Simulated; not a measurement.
The relaxed structure here is a generated cell of GaCo: the first start was made by placing the elements on the sites of a structure type, and the end was not matched to a known phase here, so it may be hypothetical.

One stationary structure of GaCo. Space group P-6m2 (No. 187). These are PBE (plane waves to 420 eV, PAW, scalar-relativistic) values and carry that method's errors.

```xyz
2
Lattice="2.7769 0.0000 0.0000 -1.3885 2.4049 0.0000 0.0000 0.0000 3.7868" Properties=species:S:1:pos:R:3 pbc="T T T"
Ga     0.0000     0.0000     0.0000
Co     1.3885     0.8016     1.8934
```

Problem. What is the computed magnetic moment (PBE)?

Solution. Net 0.36 μB/atom, ferromagnetic.

Spin state reached: ferromagnetic (net 0.36 μB/atom), from parallel starting moments; other spin orders were not run from this start.

The run could not lose the symmetry of its start; a randomly shaken copy of 4 atoms returns to this structure.

All atoms sit on sites fixed by symmetry, so only the cell could relax.
